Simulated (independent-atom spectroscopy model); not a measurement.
## X-ray reflectivity of SiO₂ / Si

Simulated: specular X-ray reflectivity by Parratt recursion with Névot-Croce roughness and Henke factors; no beam divergence or background; θ is the grazing angle of incidence, not 2θ. Photon energy 17479.3 eV; layers from the top.

```csv
layer,density (g/cm³),thickness (nm),roughness of its top (nm)
SiO₂,2.18,15.8,0.69
Si,2.33,substrate,0.95
```

(θ (°), log₁₀ R): (0.080, 0.00), (0.110, -0.94), (0.140, -1.55), (0.170, -1.96), (0.200, -2.42), (0.230, -2.73), (0.260, -2.90), (0.290, -3.14), (0.320, -3.43), (0.350, -3.64), (0.380, -3.76), (0.410, -3.94), (0.440, -4.17), (0.470, -4.36), (0.500, -4.48), (0.530, -4.62), (0.560, -4.82), (0.590, -5.01), (0.620, -5.13), (0.650, -5.27), (0.680, -5.45), (0.710, -5.63), (0.740, -5.78), (0.770, -5.91), (0.800, -6.08), (0.830, -6.26), (0.860, -6.42), (0.890, -6.57), (0.920, -6.73), (0.950, -6.91), (0.980, -7.08), (1.010, -7.24), (1.040, -7.41), (1.070, -7.59), (1.100, -7.78), (1.130, -7.95), (1.160, -8.13), (1.190, -8.31), (1.220, -8.50), (1.250, -8.69)

The reflectivity stays below one half from 0.11° on. Away from its ends the grid shows no minima deeper than 0.02 in log₁₀ R, and log₁₀ R is -8.7 at 1.25°.
